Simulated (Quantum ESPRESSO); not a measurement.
# SiO$_{2}$: field gradients at the nuclei

```xyz
9
Lattice="3.9756 2.2953 2.6165 -3.9756 2.2953 2.6165 0.0000 -4.5906 2.6165" Properties=species:S:1:pos:R:3 pbc="T T T"
Si     1.7148     0.0000     3.9248
Si    -0.8574     1.4851     3.9248
Si    -0.8574    -1.4851     3.9248
O     -1.5148     0.0000     3.9248
O      0.7574    -1.3118     3.9248
O      0.7574     1.3118     3.9248
O     -1.3259    -2.2940     2.6165
O      2.6497    -0.0013     2.6165
O     -1.3237     2.2953     2.6165
```
Geometry: a computed entry of the Materials Project; it was not checked against measured cells. It is SiO2 in R32; whether this form has been observed was not checked. Stability against distortions was not tested. Forces on the atoms reach 0.26 eV/Å at this level.

Computed: field gradients by a PBE PAW density (pw.x of a modified build of Quantum ESPRESSO, JTH datasets) with the all-electron reconstruction of Petrilli and co-workers, 22.5 Ha, k-mesh 5×5×5 through Γ.

```tsv
site	site symmetry	Vzz (10²¹ V/m²)	η_Q	∣C_Q∣ (MHz)
Si (atoms 1, 2, 3)	2	1.40	0.05	–
O1 (atoms 4, 5, 6)	2	8.48	0.24	5.25 (¹⁷O)
O2 (atoms 7, 8, 9)	2	9.13	0.16	5.65 (¹⁷O)
```

Quadrupole moments taken as inputs (sizes, barn, from the tables of PySCF and pymatgen): ¹⁷O 0.0256.

Principal values are ordered |Vxx| ≤ |Vyy| ≤ |Vzz|, η = (Vxx − Vyy)/Vzz, and C_Q = eQVzz/h is given by its size. Cores are frozen. Against all-electron runs on small test molecules, this scheme's |Vzz| missed by −6 % on Si, −2 to +6 % on O. Static lattice: thermal averaging is not included.
